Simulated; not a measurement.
Cr2CO2: collinear spin orders tried at one geometry (relaxed with PBE), each a single point on a coarse k-mesh and not all checked for lower states; arrows give the direction of each atom's starting spin, and 0 marks a small or zero one (the Cr atoms marked 0 start with about 0.27 μB, those with arrows with about 1.95 μB).

A (0 ↑ 0 0 0 0 ↓ 0 0 0):
```yaml
crystal:
  lattice:
    - [2.79111, 0.00000, 0.00000]
    - [0.00000, 4.83434, 0.00000]
    - [0.00000, 0.00000, 35.00000]
  atoms:
    - { symbol: O, position: [0.50000, 0.16667, 0.56564] }
    - { symbol: Cr, position: [0.00000, 0.33333, 0.53711] }
    - { symbol: C, position: [0.00000, 0.00000, 0.50020] }
    - { symbol: Cr, position: [0.50000, 0.16667, 0.46642] }
    - { symbol: O, position: [0.00000, 0.00000, 0.43436] }
    - { symbol: O, position: [0.00000, 0.66667, 0.56564] }
    - { symbol: Cr, position: [0.50000, 0.83333, 0.53711] }
    - { symbol: C, position: [0.50000, 0.50000, 0.50020] }
    - { symbol: Cr, position: [0.00000, 0.66667, 0.46642] }
    - { symbol: O, position: [0.50000, 0.50000, 0.43436] }
```

B (0 ↑ 0 0 0):
```yaml
crystal:
  lattice:
    - [2.79111, 0.00000, 0.00000]
    - [-1.39555, 2.41717, 0.00000]
    - [0.00000, 0.00000, 35.00000]
  atoms:
    - { symbol: O, position: [0.33333, 0.66667, 0.43436] }
    - { symbol: Cr, position: [0.66667, 0.33333, 0.46289] }
    - { symbol: C, position: [0.00000, 0.00000, 0.49980] }
    - { symbol: Cr, position: [0.33333, 0.66667, 0.53358] }
    - { symbol: O, position: [0.00000, 0.00000, 0.56564] }
```

**Question.** Order them by energy (lowest first) at the level DFT-PBE with PAW potentials.

**Answer.** B (0 meV/atom), A (15 meV/atom)

Space group P3m1 (M2XT2 MXene (mixed sites)-type). The layer was typed in or built on a layer type; whether it exists free-standing was not checked. The cell was relaxed with PBE under the symmetry of its start; its stability against distortions is not shown here. The runs shown start from the spins given; the last run of the workflow is ferromagnetic, chosen from 2 collinear starts compared on coarse meshes (ties went to the first, and starts can fall back to one state), not a proven ground state. No Hubbard U is applied.

Potentials: the later of the program's two PAW sets.
